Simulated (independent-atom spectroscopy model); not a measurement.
**X-ray reflectivity of Ru / SiO₂**

Calculated: specular X-ray reflectivity by Parratt recursion with Névot-Croce roughness and Henke factors; no beam divergence or background; θ is the grazing angle of incidence, not 2θ. Photon energy 6930.3 eV; layers from the top.

```
layer  density (g/cm³)  thickness (nm)  roughness of its top (nm)
   Ru            11.43            20.3                       0.99
 SiO₂              2.2       substrate                       0.63
```

| θ (°) | log₁₀ R |
| --- | --- |
| 0.1 | -0.02 |
| 0.15 | -0.03 |
| 0.2 | -0.04 |
| 0.25 | -0.05 |
| 0.3 | -0.06 |
| 0.35 | -0.08 |
| 0.4 | -0.10 |
| 0.45 | -0.14 |
| 0.5 | -0.23 |
| 0.55 | -0.53 |
| 0.6 | -1.15 |
| 0.65 | -1.02 |
| 0.7 | -1.58 |
| 0.75 | -2.17 |
| 0.8 | -1.66 |
| 0.85 | -1.81 |
| 0.9 | -2.64 |
| 0.95 | -2.89 |
| 1 | -2.29 |
| 1.05 | -2.36 |
| 1.1 | -2.97 |
| 1.15 | -4.51 |
| 1.2 | -3.01 |
| 1.25 | -2.86 |
| 1.3 | -3.15 |
| 1.35 | -4.15 |
| 1.4 | -4.00 |
| 1.45 | -3.46 |
| 1.5 | -3.48 |
| 1.55 | -3.89 |
| 1.6 | -4.73 |
| 1.65 | -4.25 |
| 1.7 | -3.98 |
| 1.75 | -4.08 |
| 1.8 | -4.50 |
| 1.85 | -4.93 |
| 1.9 | -4.64 |
| 1.95 | -4.51 |
| 2 | -4.66 |
| 2.05 | -5.01 |
| 2.1 | -5.22 |
| 2.15 | -5.09 |
| 2.2 | -5.05 |
| 2.25 | -5.20 |
| 2.3 | -5.47 |
| 2.35 | -5.60 |
| 2.4 | -5.56 |
| 2.45 | -5.58 |
| 2.5 | -5.73 |
| 2.55 | -5.92 |

The reflectivity stays below one half from 0.55° on. Away from its ends the grid shows 9 minima deeper than 0.02 in log₁₀ R, and log₁₀ R is -5.9 at 2.55°.
